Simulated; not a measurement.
ZnSnAs₂ (chalcopyrite, I-42d) at seven volumes, DFT-PBE with PAW potentials, shape and atoms relaxed at each. One row is withheld.

```json
[
 {"V (Å³/atom)": "23.907", "P (GPa)": "6.25"},
 {"V (Å³/atom)": "24.695", "P (GPa)": "3.80"},
 {"V (Å³/atom)": "25.483", "P (GPa)": "1.73"},
 {"V (Å³/atom)": "26.271", "P (GPa)": "0.00"},
 {"V (Å³/atom)": "27.059", "P (GPa)": "-1.47"},
 {"V (Å³/atom)": "27.847", "P (GPa)": "-2.70"},
 {"V (Å³/atom)": "28.636", "P (GPa)": "?"}
]
```

Question: Fit the shown pressures and predict the withheld one.

Answer: P = (3/2)B₀(x^(7/2) − x^(5/2))[1 + (3/4)(B′ − 4)(x − 1)] with x = (V₀/V)^(2/3). Least squares on the six rows gives V₀ = 26.269 Å³/atom, B₀ = 53.1 GPa, B′ = 4.71. At V = 28.636, x = 0.9441 and P = -3.74 GPa. The run itself gave -3.74 GPa.

The workflow started from an entry of the Crystallography Open Database (COD). Whether it is the stable phase at ambient conditions was not checked. Symmetry was held in the PBE relaxation; whether a distortion lowers the energy is not shown. Scalar-relativistic: spin–orbit coupling is off unless named, which matters more the heavier the elements.

Potentials: the later of the program's two PAW sets.
